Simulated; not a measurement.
Input:

Input:
```yaml
crystal:
  lattice:
    - [3.2114615468, 0.0, 0.0]
    - [-1.6057307734, 2.7812072828, 0.0]
    - [0.0, 0.0, 41.0]
  periodic: [true, true, false]
  atoms:
    - { symbol: H, position: [0.3333333333, 0.6666666667, 0.4076390268] }
    - { symbol: Si, position: [0.3333333333, 0.6666666667, 0.4442644353] }
    - { symbol: Y, position: [0.0, 0.0, 0.5] }
    - { symbol: Si, position: [0.6666666667, 0.3333333333, 0.5557355647] }
    - { symbol: H, position: [0.6666666667, 0.3333333333, 0.5923609732] }
kpoints:
  mp_grid: { grid: [24, 24, 1] }
hamiltonian:
  xc: pbe
  pseudopotentials: { kind: paw }
scf:
  occupations: { method: fermi_dirac, width: 0.1 }
phonons:
  method: dfpt
  response_accuracy: low
  eigenvectors: true
  rigid_motions: translations
```

Output (shortened):

```
zone centre: on kpoints.mp_grid the ground state, and the responses unless they are solved on pairs of k-points, stand on 157 of the mesh's 576 k-points, …
Pseudopotentials: kind: paw
Pseudopotential: H, paw, valence charge 1
Pseudopotential: Si, paw, valence charge 4
Pseudopotential: Y, paw, valence charge 11
Functional definition: PBE
Crystal: 5 atoms, lattice volume = 366.201 Å³
Basis set: ecut = 420 eV, 7265 PW (Γ), exchange–correlation on 48×48×576 points (8 copies of the dense FFT grid, shifted against one another)
Bands: 16, of which v1, the nominal top of the filled ones, is band 11 counted from 1 (10 counted from 0)
Symmetry: 12 space group operations
k-points: 157 of 576 (irreducible under 2 space group operations, time reversal used)
Initial wavefunctions: pseudopotential atomic-orbital guess
Eigensolver: davidson
Functional: x = pbe(κ = 0.804, μ = 0.2195149727645171), c = pbe(β = 0.06672455060314922)
SCF iter   1: F=—  HF=-5151.326375 eV  |F-HF|=—  |Δ(HF+E_count)|=         —  Δρ=1.72e-3  dr2=4.45e-2  ethr=1.77e-3  ⟨swp⟩=14.1  Hψ=26048  notcnv=0
all-band conjugate gradients solve this SCF's bands
preconditioner: auto → LDOS
SCF iter   2: F=—  HF=-5151.322140 eV  |F-HF|=—  |Δ(HF+E_count)|=   4.23e-3  Δρ=5.57e-4  dr2=4.61e-3  ethr=2.12e-4  ⟨swp⟩=3.1  Hψ=5660  notcnv=0  defer=11
SCF iter   3: F=—  HF=-5151.321849 eV  |F-HF|=—  |Δ(HF+E_count)|=   2.91e-4  Δρ=2.47e-4  dr2=1.17e-3  ethr=2.20e-5  ⟨swp⟩=3.4  Hψ=4789  notcnv=0  defer=12
SCF iter   4: F=—  HF=-5151.321772 eV  |F-HF|=—  |Δ(HF+E_count)|=   7.74e-5  Δρ=6.86e-5  dr2=8.02e-5  ethr=5.59e-6  ⟨swp⟩=2.2  Hψ=3316  notcnv=0  defer=12
SCF iter   5: F=—  HF=-5151.321775 eV  |F-HF|=—  |Δ(HF+E_count)|=   3.73e-6  Δρ=1.87e-5  dr2=6.80e-6  ethr=3.82e-7  ⟨swp⟩=2.7  Hψ=4293  notcnv=0  defer=12
SCF iter   6: F=—  HF=-5151.321775 eV  |F-HF|=—  |Δ(HF+E_count)|=   1.46e-7  Δρ=3.02e-6  dr2=6.17e-8  ethr=3.24e-8  ⟨swp⟩=2.5  Hψ=4157  notcnv=0  defer=12
SCF iter   7: F=—  HF=-5151.321774 eV  |F-HF|=—  |Δ(HF+E_count)|=   1.12e-6  Δρ=6.87e-7  dr2=1.82e-9  ethr=2.94e-10  ⟨swp⟩=3.6  Hψ=5669  notcnv=0  defer=11
SCF iter   8: F=—  HF=-5151.321774 eV  |F-HF|=—  |Δ(HF+E_count)|=   1.06e-8  Δρ=1.81e-7  dr2=1.22e-10  ethr=8.65e-12  ⟨swp⟩=3.4  Hψ=5295  notcnv=0  defer=11
SCF iter  10: F=-5151.321774 eV  HF=-5151.321774 eV  |F-HF|=5.46e-12  |Δ(HF+E_count)|=  1.34e-10  Δρ=4.49e-9  dr2=1.07e-13  ethr=1.00e-12  ⟨swp⟩=7.7  Hψ=11968  notcnv=0
SCF 1 converged in 10 iterations: F = -5151.321774 eV  dr2 = 1.07e-13
DFPT response loops at Γ: preconditioner auto → none (partly filled bands, converged f_vac=0.752); β = 0.50; Broyden in place of MSR1
SCF converged after 10 iterations
Free energy (F): -5151.321774 eV
Harris-Foulkes:  -5151.321774 eV  (|F-HF|=5.46e-12)
Internal energy: -5151.266600 eV  (E = F + TS)
E sigma→0 (E₀):  -5151.294187 eV
Entropy (-TS):   -0.055174 eV (-11.035 meV/atom)
Fermi energy:    -4.712564 eV
--- Per-component energies (eV) ---
  E_band       = -365.262326
  E_kinetic    = 412.936895
  E_local      = -36761.534649  (includes V_loc(G=0)·N_el)
  E_nonlocal   = 104.278602
  E_hartree    = 18126.778502
  E_xc         = -301.499948
  E_vxc        = -315.506416  (∫ρ·V_xc dr)
  E_paw        = -3851.343528  (= ΣΔE_a)
  E_vpaw       = -58.991354  (= ΣTr[D̂ρ^β])
  E_aug_tail   = -0.002375  (compensation charges beyond the density's cutoff)
  E_ewald      = 17119.119900
  E_smearing   = -0.055174  (= −TS)
  E_closure    =  0.000000  (closes the sum)
  Σ components = -5151.321774   (vs F -5151.321774, Δ=0.00e0)
  [band-id]    e_kinetic+e_local+e_nonlocal+2·e_hartree+e_vxc+e_vpaw+e_augmentation_tail = -365.262293   (vs E_band -365.262326, Δ=3.30e-5)
--- Band table (eV; the first three rows and the last of 157) ---
  k-point 0: bands = ["-46.4373", "-26.6228", "-25.9317", "-25.9317", "-14.5140", "-14.0911", "-9.9517", "-8.7539", "-6.0669", "-2.4651", "-2.4651", "-1.5885 (-1.5885°)", "-1.3541 (-1.3541°)", "-0.1591", "-0.1591", "0.0274"]
  k-point 1: bands = ["-46.4345", "-26.6185", "-25.9546", "-25.9365", "-14.4832", "-14.0663", "-9.9196", "-8.7433", "-6.0222", "-2.6089", "-2.4224", "-1.5936 (-1.5936°)", "-1.3285 (-1.3285°)", "-0.3564 (-0.3566°)", "-0.2655", "0.1048"]
  k-point 2: bands = ["-46.4261", "-26.6060", "-26.0213", "-25.9507", "-14.3914", "-13.9924", "-9.8258", "-8.7121", "-5.8921", "-2.9632", "-2.2983", "-1.7090 (-1.7090°)", "-1.2546 (-1.2546°)", "-0.6651 (-0.6652°)", "-0.5215", "0.0188"]
  k-point 156: bands = ["-46.2664", "-26.9293", "-26.4620", "-26.3662", "-11.8669", "-11.8364", "-8.0002", "-7.9190", "-6.5547", "-6.4876", "-5.1726", "-5.1212", "-2.8602", "-2.4665", "-1.0238", "-0.9679"]
  ° read free of the cell's end (the report's vacuum.weakly_bound_levels)
  band table: 16 of 16 bands, residual norms ≤ 1.0e-3 eV
--- Phonons (Γ-DFPT): 6 representative perturbations + reference, on 157 of 576 k-points (Σ response iterations 23) ---
  k mesh reduced under 2 symmetry operations, with k and −k counted as one. Each operation leaves every solved perturbation unchanged …
  ASR residual: 1.070e-4 → 0.000e0 eV/Å²; symmetrization residual: 1.794e-5 eV/Å²
  ASR residual per site (eV/Å²): 4.21e-5 6.14e-5 1.07e-4 6.14e-5 4.21e-5
  Γ frequencies (cm⁻¹): 0.00 0.00 0.00 96.48 96.48 121.28 121.28 229.91 281.82 482.95 482.95 492.94 492.94 2118.44 2119.04
  non-analytic LO–TO correction: not included (Born effective charges unavailable; polar crystals: no LO–TO splitting at Γ)
```

Cost: around 9 core-minutes (rough) on shared cores.

Space group P-3m1 (H-capped MSi2 (111) trilayer-type). The layer was typed in or built on a layer type; whether it exists free-standing was not checked. The PBE relaxation kept the symmetry of its start; the Γ frequencies show no unstable mode within this cell, but distortions that need a larger cell were not tested here. No spin polarisation was allowed. As this level gives no gap, phonon frequencies hold no LO–TO term and depend on the k-mesh and smearing (Fermi–Dirac, 0.1 eV here). Scalar-relativistic: spin–orbit coupling is off unless named, which matters more the heavier the elements.

Potentials: the later of the program's two PAW sets.

The program is a plane-wave DFT code.
